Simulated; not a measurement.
B$_{4}$C (Cm), relaxed with r²SCAN (plane waves, PAW): a = 8.752 Å, b = 5.594 Å, c = 5.045 Å, α = 90.00°, β = 118.81°, γ = 90.00°.

```
Quantity                              Value
------------------------------------  -----
gap (eV)                               3.22
ΔH_f (eV/atom)                        -0.13
B₀ by P(V) fit (GPa)                    245
K_Hill (GPa)                            246
G_Hill (GPa)                            212
ε∞                                     6.77
ε0                                     7.82
highest Γ mode, no LO–TO term (cm⁻¹)   1620
electron conductivity mass (mₑ)        0.81
Θ_D (K)                                1550
```

The same phase is relaxed and computed with PBEsol in the same code. What are the cell and these values now?

a = 8.742 Å, b = 5.580 Å, c = 5.028 Å, α = γ = 90.00°, β = 118.74°.

- gap (eV) = 2.82
- ΔH_f (eV/atom) = -0.10
- B₀ by P(V) fit (GPa) = 243
- K_Hill (GPa) = 244
- G_Hill (GPa) = 197
- ε∞ = 7.13
- ε0 = 8.41
- highest Γ mode, no LO–TO term (cm⁻¹) = 1591
- electron conductivity mass (mₑ) = 0.78
- Θ_D (K) = 1490

Standing as an ambient phase not checked: B4C, Cm (Pearson symbol mS30). All cells were relaxed under the symmetry of their starts (and spin orders); stability against distortions was not tested throughout.

Potentials: the earlier of the program's two PAW sets. The files were generated under PBE; for other functionals the program regenerates the frozen cores, and for LDA and PBEsol the local potential too.

The program is a plane-wave DFT code.

Formation energies count from the lowest solids of the elements computed at the same level, not from gases.
